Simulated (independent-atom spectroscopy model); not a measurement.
X-ray reflectivity of Ta / Si₃N₄ / SrTiO₃ / AlN / Si

Calculated: specular X-ray reflectivity by Parratt recursion with Névot-Croce roughness and Henke factors; no beam divergence or background; θ is the grazing angle of incidence, not 2θ. Photon energy 17479.3 eV; layers from the top.

```csv
layer,density (g/cm³),thickness (nm),roughness of its top (nm)
Ta,14.64,42.5,0.27
Si₃N₄,2.98,11.3,0.86
SrTiO₃,4.84,4.13,0.52
AlN,3.18,9.64,0.38
Si,2.33,substrate,0.12
```

| θ (°) | log₁₀ R |
| --- | --- |
| 0.06 | -0.02 |
| 0.07 | -0.03 |
| 0.08 | -0.03 |
| 0.09 | -0.03 |
| 0.1 | -0.04 |
| 0.11 | -0.04 |
| 0.12 | -0.05 |
| 0.13 | -0.05 |
| 0.14 | -0.06 |
| 0.15 | -0.07 |
| 0.16 | -0.08 |
| 0.17 | -0.09 |
| 0.18 | -0.10 |
| 0.19 | -0.12 |
| 0.2 | -0.14 |
| 0.21 | -0.18 |
| 0.22 | -0.24 |
| 0.23 | -0.39 |
| 0.24 | -0.58 |
| 0.25 | -0.78 |
| 0.26 | -0.87 |
| 0.27 | -1.13 |
| 0.28 | -1.08 |
| 0.29 | -1.25 |
| 0.3 | -1.48 |
| 0.31 | -1.33 |
| 0.32 | -1.48 |
| 0.33 | -1.76 |
| 0.34 | -1.62 |
| 0.35 | -1.63 |
| 0.36 | -1.87 |
| 0.37 | -1.98 |
| 0.38 | -1.88 |
| 0.39 | -1.86 |
| 0.4 | -2.09 |
| 0.41 | -2.31 |
| 0.42 | -2.02 |
| 0.43 | -2.04 |
| 0.44 | -2.41 |
| 0.45 | -2.43 |
| 0.46 | -2.24 |
| 0.47 | -2.27 |
| 0.48 | -2.49 |
| 0.49 | -2.67 |
| 0.5 | -2.46 |
| 0.51 | -2.41 |
| 0.52 | -2.64 |
| 0.53 | -2.81 |
| 0.54 | -2.69 |
| 0.55 | -2.61 |
| 0.56 | -2.70 |
| 0.57 | -2.93 |
| 0.58 | -2.91 |
| 0.59 | -2.79 |
| 0.6 | -2.84 |
| 0.61 | -2.95 |
| 0.62 | -3.09 |
| 0.63 | -3.07 |
| 0.64 | -2.89 |
| 0.65 | -2.98 |

The reflectivity stays below one half from 0.23° on. Away from its ends the grid shows 10 minima deeper than 0.02 in log₁₀ R, and log₁₀ R is -3.0 at 0.65°. Above the critical angle this step would barely resolve the fastest fringes.
